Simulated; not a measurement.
SiO2:
```cif
data_O16Si8
_chemical_formula_sum 'Si8 O16'
_space_group_name_H-M_alt 'C2221'
_space_group_IT_number 20
_space_group_name_Hall 'C 2c 2'
_cell_length_a 7.98221
_cell_length_b 8.64453
_cell_length_c 4.70184
_cell_angle_alpha 90.000
_cell_angle_beta 90.000
_cell_angle_gamma 90.000
loop_
_atom_site_label
_atom_site_type_symbol
_atom_site_symmetry_multiplicity
_atom_site_Wyckoff_symbol
_atom_site_fract_x
_atom_site_fract_y
_atom_site_fract_z
_atom_site_occupancy
Si1 Si 8 c 0.31244 0.33976 0.36586 1
O1 O 8 c 0.19039 0.29271 0.10734 1
O2 O 4 a 0.25255 0.00000 0.00000 1
O3 O 4 b 0.00000 0.13974 0.75000 1
```
(The calculation used a cell of 12 atoms; values per cell refer to that cell.)

Relaxed at zero pressure with LDA in a plane-wave PAW code.

### Question
The volume is lowered by 3 % and shape and atoms relax at that volume. What pressure results, and how do the axes share the change?

### Answer
0.5 GPa; a -2.4 %, b -0.5 %, c -0.1 %; the energy rises by 1 meV/atom.

### Question
The gap sampled on the k-mesh is 5.53 eV before. And after?

### Answer
5.54 eV.

### Question
Give the new structure.

### Answer

Space group C222₁ (No. 20); a = 7.789 Å, b = 8.600 Å, c = 4.698 Å, α = 90.00°, β = 90.00°, γ = 90.00°

| atom | site | symmetry | x | y | z |
|---|---|---|---|---|---|
| Si | 8c | 1 | 0.3085 | 0.3427 | 0.3623 |
| O | 8c | 1 | 0.1876 | 0.2924 | 0.1003 |
| O | 4a | 2.. | 0.2664 | 0.0000 | 0.0000 |
| O | 4b | .2. | 0.0000 | 0.1270 | 0.7500 |

The phase is kept; no other phase was compared at this pressure.

Space group C222_1. The workflow started from a Materials Project entry (that database holds measured and hypothetical structures alike); the Crystallography Open Database files this formula in space group No. 20, but the cells were not matched. It is not the phase usual at ambient conditions (space group No. 92, 152, 154). The cell was relaxed with LDA under the symmetry of its start; whether a distortion lowers the energy is not shown.

Potentials: the later of the program's two PAW sets.
